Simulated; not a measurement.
Crystals of one structure type (rock salt), relaxed and computed with PBE (plane waves, PAW).

| crystal | a (Å) | ΔH_f (eV/atom) | spin order and moments (μB) |
|---|---|---|---|
| TiGe | 5.194 | -0.47 | not spin-polarised |
| MnGe | 5.062 | 0.18 | ferromagnetic; net 1.49 per atom; largest site about 3.3 |
| CoGe | 4.815 | 0.24 | moments vanished |
| ZrGe | 5.479 | -0.75 | not spin-polarised |
| GeMo | 5.139 | 0.45 | not spin-polarised |
| GePd | 5.215 | -0.12 | not spin-polarised |
| SnGe | (withheld) | (withheld) | not spin-polarised |
| GeW | 5.156 | 0.88 | not spin-polarised |

**Question.** Fill in the missing entries.

**Answer.** 
- SnGe, a (Å): 5.802
- SnGe, ΔH_f (eV/atom): 0.17

Spin orders computed, not proven ground states: MnGe, rock salt ferromagnetic. Constructed cells (a structure type filled with these elements, in neither database checked): TiGe, rock salt; MnGe, rock salt; CoGe, rock salt; ZrGe, rock salt; GeMo, rock salt; GePd, rock salt; SnGe, rock salt; GeW, rock salt. Began spin-polarised and lost the moments: CoGe, rock salt. Unstable at this level: MnGe, rock salt; CoGe, rock salt. All cells were relaxed under the symmetry of their starts (and spin orders); stability against distortions was not tested throughout. Rows with no word on spin ran without spin polarisation. Spin–orbit coupling is left out wherever it is not named.

Potentials: the later of the program's two PAW sets.

Formation energies count from the lowest solids of the elements computed at the same level, not from gases.
